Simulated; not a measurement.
The relaxed structure here is a generated cell of Bi: the first start was made by placing the elements on the sites of a structure type, and the end was not matched to a known phase here, so it may be hypothetical. Known forms of Bi include space group No. 166.

A relaxed structure of Bi. Space group P6₃/mmc (No. 194), hcp (Mg type). Computed with PBE (plane waves to 420 eV, PAW, scalar-relativistic).

```cif
data_Bi2
_chemical_formula_sum 'Bi2'
_space_group_name_H-M_alt 'P63/mmc'
_space_group_IT_number 194
_space_group_name_Hall '-P 6c 2c'
_cell_length_a 3.52787
_cell_length_b 3.52787
_cell_length_c 5.88063
_cell_angle_alpha 90.000
_cell_angle_beta 90.000
_cell_angle_gamma 120.000
loop_
_atom_site_label
_atom_site_type_symbol
_atom_site_symmetry_multiplicity
_atom_site_Wyckoff_symbol
_atom_site_fract_x
_atom_site_fract_y
_atom_site_fract_z
_atom_site_occupancy
Bi1 Bi 2 c 0.33333 0.66667 0.25000 1
```

| Item | Result |
|---|---|
| Volume per atom | 31.69 Å³ |
| Band gap | no gap (metallic) |
| Density of states at the Fermi level | about 0.75 states/eV/atom (0.05 eV Fermi–Dirac broadening, 15×15×8 k-mesh) |
| Shortest distances | Bi–Bi 3.53 Å |
| k-mesh | 15×15×8 |

No spin polarisation in the result.

The run could not lose the symmetry of its start, so the end can be a saddle point.

All atoms sit on sites fixed by symmetry, so only the cell could relax.
